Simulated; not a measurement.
SnO₂:
```cif
data_O4Sn2
_chemical_formula_sum 'Sn2 O4'
_space_group_name_H-M_alt 'P42/mnm'
_space_group_IT_number 136
_space_group_name_Hall '-P 4n 2n'
_cell_length_a 4.76850
_cell_length_b 4.76850
_cell_length_c 3.21143
_cell_angle_alpha 90.000
_cell_angle_beta 90.000
_cell_angle_gamma 90.000
loop_
_atom_site_label
_atom_site_type_symbol
_atom_site_symmetry_multiplicity
_atom_site_Wyckoff_symbol
_atom_site_fract_x
_atom_site_fract_y
_atom_site_fract_z
_atom_site_occupancy
Sn1 Sn 2 a 0.00000 0.00000 0.00000 1
O1 O 4 f 0.30629 0.30629 0.00000 1
```

Relaxed with PBEsol.

**Question.** Which orbitals make up the states near the band edges at the PBEsol level (PAW)?

**Answer.** Top 1 eV of the valence band: O 2p 98 %. Bottom 1 eV of the conduction band: Sn 5s 52 %, O 2s 25 %, O 2p 18 %. Projections are on Löwdin-orthogonalised atomic valence shells; empty p or d shells of many metals are not among them.

**Question.** Tabulate the density of states.

**Answer.** States/eV per cell of 6 atoms, in 0.25 eV bins, energy from the valence-band maximum.

```csv
E (eV),total,O 2p,Sn 5s,Sn 5p
-7.85,1.08,0.63,0.38,0.03
-7.60,2.04,1.20,0.71,0.07
-7.35,2.10,1.23,0.70,0.07
-7.10,1.74,1.02,0.55,0.07
-6.85,2.02,1.20,0.62,0.07
-6.60,1.18,0.70,0.34,0.05
-6.35,1.02,0.62,0.28,0.05
-6.10,1.18,0.73,0.28,0.07
-5.85,0.92,0.57,0.21,0.05
-5.60,0.80,0.51,0.16,0.06
-5.35,1.40,0.98,0.11,0.24
-5.10,1.92,1.39,0.10,0.36
-4.85,2.56,1.87,0.09,0.51
-4.60,2.50,1.85,0.08,0.47
-4.35,2.88,2.17,0.07,0.54
-4.10,3.76,2.89,0.06,0.69
-3.85,4.29,3.32,0.06,0.74
-3.60,3.37,2.66,0.05,0.53
-3.35,3.27,2.62,0.04,0.47
-3.10,2.97,2.44,0.03,0.37
-2.85,3.15,2.66,0.02,0.33
-2.60,3.00,2.55,0.03,0.28
-2.35,2.85,2.47,0.02,0.23
-2.10,3.51,3.11,0.02,0.22
-1.85,4.46,4.10,0.02,0.15
-1.60,5.12,4.82,0.02,0.09
-1.35,7.34,7.03,0.02,0.06
-1.10,7.89,7.64,0.02,0.05
-0.85,10.24,10.02,0.01,0.04
-0.60,3.62,3.54,0.00,0.03
-0.35,1.20,1.18,0.00,0.01
-0.10,0.28,0.28,0.00,0.00
0.15,0.00,0.00,0.00,0.00
0.40,0.00,0.00,0.00,0.00
0.65,0.00,0.00,0.00,0.00
0.90,0.00,0.00,0.00,0.00
1.15,0.01,0.00,0.00,0.00
1.40,0.03,0.01,0.02,0.00
1.65,0.06,0.01,0.03,0.00
1.90,0.08,0.02,0.04,0.00
2.15,0.11,0.03,0.05,0.01
2.40,0.14,0.04,0.06,0.01
2.65,0.18,0.05,0.08,0.01
2.90,0.22,0.06,0.09,0.02
3.15,0.27,0.08,0.12,0.02
3.40,0.33,0.10,0.14,0.03
3.65,0.41,0.13,0.17,0.03
3.90,0.59,0.19,0.25,0.05
4.15,0.66,0.22,0.28,0.05
4.40,0.76,0.25,0.34,0.06
4.65,1.57,0.50,0.71,0.14
4.90,2.20,0.69,1.00,0.23
5.15,1.83,0.59,0.82,0.19
5.40,1.65,0.55,0.74,0.17
5.65,1.55,0.53,0.71,0.14
```

Space group P4_2/mnm (rutile). The cell was relaxed with PBEsol under the symmetry of its start. Scalar-relativistic: spin–orbit coupling is off unless named, which matters more the heavier the elements.

Potentials: the earlier of the program's two PAW sets. The files were generated under PBE; for other functionals the program regenerates the frozen cores, and for LDA and PBEsol the local potential too.
